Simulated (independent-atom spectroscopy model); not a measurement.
Model calculation of the angle-resolved photoelectron peak ratio of a uniform film on a substrate, with effective attenuation lengths from TPP-2M inelastic mean free paths (nominal band gaps) corrected for elastic scattering by the single-scattering albedo, Dirac-Hartree-Slater cross sections, magic-angle geometry in the dipole approximation. Angles are from the surface normal. Film GaAs (5.06 g/cm³) on MgO (3.58 g/cm³), photon energy 1486.7 eV, peaks Ga 2p3/2 (film) and Mg 1s (substrate).

Attenuation lengths: 0.846 nm for the film peak in the film, 0.550 nm for the substrate peak in the film and 0.545 nm in the substrate.

Question: The model is R = R∞·[1 − exp(−d/(L_f cos θ))]/exp(−d/(L_s cos θ)), with L_f and L_s the lengths of the film and substrate peaks in the film, and R∞ = 1.137 the ratio of the two bulk signals. How thick is the film?

```
emission angle (°)  film/substrate ratio
                 0                  1.77
                10                  1.82
                20                  1.98
                30                  2.31
                40                  2.95
                45                  3.49
                50                  4.30
                55                  5.62
```

Answer: d = 0.61 nm. At normal emission 1 − exp(−d/L_f) = 0.514 and exp(−d/L_s) = 0.330, which gives R ≈ 1.77.
